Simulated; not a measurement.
## Sr2SeS in 5 trial structures

Sr2SeS was placed in 5 structures, taken from a database of computed structures, borrowed from other compounds or built from prototypes, and relaxed with PBEsol and then r2SCAN+rVV10, symmetry kept. Energies are static, from a final single point; gaps are the least over its mesh and special points. Computed values for non-magnetic cells; some structures come from databases, others from prototypes and may be hypothetical.

```csv
start,ends in,volume (Å³/atom),"energy, r2SCAN+rVV10 (meV/atom)","gap, r2SCAN+rVV10 (eV)",shaken (PBEsol)
Na2CuP type (No. 63),Cmcm,31.46,406,1.99,falls 369 meV
K2PAu type (No. 63),Cmcm,33.02,468,1.66,falls 421 meV
In2AsP type (No. 115),P-4m2,38.67,373,3.10,returns (8 atoms)
Li2IBr type (No. 156),P-6m2,35.16,194,2.90,returns (8 atoms)
database cell R-3m (4 atoms),R-3m,28.78,0,2.64,returns (8 atoms)
```
Energies count from the lowest cell; the last column tells what a randomly displaced small cell does when relaxed without symmetry, which tests only the distortions that fit it.

Of the symmetric cells the lowest is the one started from database cell R-3m (4 atoms), which ends in R-3m (No. 166), 194 meV an atom below the next (Li2IBr type (No. 156)). With PBEsol some shaken cells land within 15 meV an atom of the lowest symmetric one. Other structures, not tried here, could lie lower.

The cells shaken are PBEsol's, whose volumes can differ from those tabled by ten per cent. The falls are PBEsol's, in meV an atom on the shaken cell's own mesh; a cell that falls isn't a minimum, and its place in the table may change once it distorts.

The cells in order of energy (the first three):
- database cell R-3m (4 atoms): R-3m, 28.78 Å³ an atom. Sr is surrounded by 3 S at 3.03 Å and 3 Se at 3.10 Å; Se is surrounded by 6 Sr at 3.10 Å; S is surrounded by 6 Sr at 3.03 Å.
- Li2IBr type (No. 156): P-6m2, 35.16 Å³ an atom. Sr has 3 Se at 2.98 Å and 2 S at 3.04 Å; Sr has 3 S at 2.98 Å and 2 Se at 3.04 Å; Se has 5 Sr at 2.98–3.04 Å; S has 5 Sr at 2.98–3.04 Å.
- In2AsP type (No. 115): P-4m2, 38.67 Å³ an atom. Around Sr lie 2 S at 2.88 Å and 2 Se at 2.98 Å; around S lie 4 Sr at 2.88 Å; around Se lie 4 Sr at 2.98 Å.

The lowest symmetric cell:
```xyz
4
Lattice="2.1665 1.2508 7.0816 -2.1665 1.2508 7.0816 0.0000 -2.5016 7.0816" Properties=species:S:1:pos:R:3 pbc="T T T"
Sr    0.0000    0.0000    5.2523
Sr    0.0000    0.0000   15.9925
Se    0.0000    0.0000    0.0000
S     0.0000    0.0000   10.6224
```

The runs are scalar-relativistic, without spin-orbit coupling.

Wall times with 4 to 8 atoms in the input: r2SCAN+rVV10 single point (5 runs), 8.3 to 32 s each; r2SCAN+rVV10 relaxation (5 runs), 21 to 92 s each; PBEsol relaxation (10 runs), 4.8 s to 2.1 min each. They ran on 2 to 4 threads of various AMD EPYC and Arm Neoverse processors. Launch command of the longest: `dft run input.yaml --threads 4 --pin off --max-ram 4608MiB --backend cpu --events-out ev --progress --plain --runs-dir out`. This isn't a like-for-like benchmark. The hosts were shared, so the times are rough. The program was a development build.
